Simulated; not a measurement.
Nb$_{2}$OTe$_{2}$:
```
CELL_PARAMETERS angstrom
      4.16932     0.00000     0.00000
      0.00000     4.16932     0.00000
      0.00000     0.00000    34.00000
ATOMIC_POSITIONS crystal
  O  0.00000 0.00000 0.50000
  Nb 0.00000 0.50000 0.50000
  Nb 0.50000 0.00000 0.50000
  Te 0.50000 0.50000 0.55977
  Te 0.50000 0.50000 0.44023
```
The run is spin-polarised and antiferromagnetic, with opposite moments on the two Nb atoms.
The layer is periodic in x and y and isolated along z.

Relaxed with r²SCAN+D4.

### Question
All from plane-wave PAW r²SCAN+D4, unless another level is named. Give the Bader charges.

### Answer
O -1.32, Nb +1.37, Te -0.71 e.

Space group P4/mmm (V2Se2O-type). The layer was typed in or built on a layer type; whether it exists free-standing was not checked. Symmetry was held in the r²SCAN+D4 relaxation, as lowered by the spin order; its stability against distortions is not shown here. Spin order of the final state: antiferromagnetic, the lowest of the states reached (a ferromagnetic start lost its moments and ended higher), not a proven ground state. Other orbital occupations within this spin state were not tried. No Hubbard U is applied. Spin–orbit coupling is left out wherever it is not named.

Potentials: the later of the program's two PAW sets.
